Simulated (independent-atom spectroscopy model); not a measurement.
Line intensities are computed for a thin foil, without absorption or detector efficiency. Only a fixed set of main lines is modelled (Kα, Kβ; from Sc Lℓ, Lη, Lα, Lβ1-4,6,15, Lγ1-3; from Gd Mα and Mβ, which are rough), and Siegbahn partners within 80 eV are merged at their weighted mean. Lines under 0.5 % are left out. Conditions: 200 keV beam, spectrum up to 20 keV.

**Question.** Every element of the compound shows at least one peak. Which elements are present, and in what ratio?

```tsv
energy (keV)	relative intensity
0.677	100.0
1.041	40.6
2.503	1.1
2.838	30.0
2.990	11.2
3.062	2.6
3.172	2.4
3.329	0.93
```

In this model the signal per atom, relative to the largest, is 0.555 for the peak at 0.677, 0.676 for the peak at 1.041, 1.00 for the peak at 2.838.

**Answer.** Na₂PdF₆. Assignments: 0.677 F Kα1,2, 1.041 Na Kα1,2, 2.503 Pd Lℓ, 2.838 Pd Lα1,2, 2.990 Pd Lβ1, 3.062 Pd Lβ3,4, 3.172 Pd Lβ2,15, 3.329 Pd Lγ1. Intensity over signal per atom gives F 100.0/0.555 ≈ 180, Na 40.6/0.676 ≈ 60, Pd 30.0/1.00 ≈ 30, in the ratio 6 : 2 : 1.
